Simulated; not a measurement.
Relaxed ZrN (rock salt):

```xyz
2
Lattice="0.0000 2.2931 2.2931 2.2931 0.0000 2.2931 2.2931 2.2931 0.0000" Properties=species:S:1:pos:R:3 pbc="T T T"
N      0.0000     0.0000     0.0000
Zr     2.2931     2.2931     2.2931
```

Computed with r2SCAN (plane waves to 500 eV, PAW, scalar-relativistic). k mesh 14×14×14 (Γ-centred), Fermi-Dirac smearing 0.05 eV. With partly filled bands, energies and forces of such displacements shift with the k mesh and the smearing. ZrN is run without spin polarisation. ZrN was relaxed with its symmetry unable to fall.

One atom of the cell was then moved (with its periodic images), all else fixed, and the forces (eV/Å) came out as:

```tsv
atom	Fx	Fy	Fz
N1	-0.344	-0.344	0.000
Zr2	0.344	0.344	0.000
```

With two atoms only their relative shift counts; take Zr2 as fixed.

Which atom was moved, and by which vector (Å)?

N1, by (0.03, 0.03, 0.00), 0.05 Å in all.

(A displaced cell: forces are minus the slopes of the energy, force constants its curvatures, and phonons follow from these.)
